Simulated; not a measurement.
WSe2 (space group P6_3/mmc)

```yaml
crystal:
  lattice:
    - [3.29973, 0.00000, 0.00000]
    - [-1.64987, 2.85765, 0.00000]
    - [0.00000, 0.00000, 13.15047]
  atoms:
    - { symbol: W, position: [0.66667, 0.33333, 0.75000] }
    - { symbol: W, position: [0.33333, 0.66667, 0.25000] }
    - { symbol: Se, position: [0.33333, 0.66667, 0.87664] }
    - { symbol: Se, position: [0.66667, 0.33333, 0.12336] }
    - { symbol: Se, position: [0.66667, 0.33333, 0.37664] }
    - { symbol: Se, position: [0.33333, 0.66667, 0.62336] }
```

E(V) scan at fixed shape, V₀ the volume above. The atoms relax within the cell's symmetry.

Computed with r2SCAN+rVV10 (plane waves to 500 eV, PAW, scalar-relativistic). k mesh 9×9×2 (Γ-centred), Fermi-Dirac smearing 0.05 eV. Stress and pressure are positive under compression. Spin-orbit coupling is left out, though W is heavy. The relaxation of WSe2 began in P-3m1 and ended in this group. WSe2 is run without spin polarisation. WSe2 was relaxed with its symmetry unable to fall.

At one point of the scan the stress tensor (GPa) is:

```
   -6.9      0.0      0.0
    0.0     -6.9      0.0
    0.0      0.0     -1.3
```

Which point is it?
(A) V/V₀ = 1.100
(B) V/V₀ = 1.025
(C) V/V₀ = 1.050
(D) V/V₀ = 1.075

A, V/V₀ = 1.100

(A scan under strain: stresses follow from slopes of the energy per volume, elastic moduli from its curvatures.)
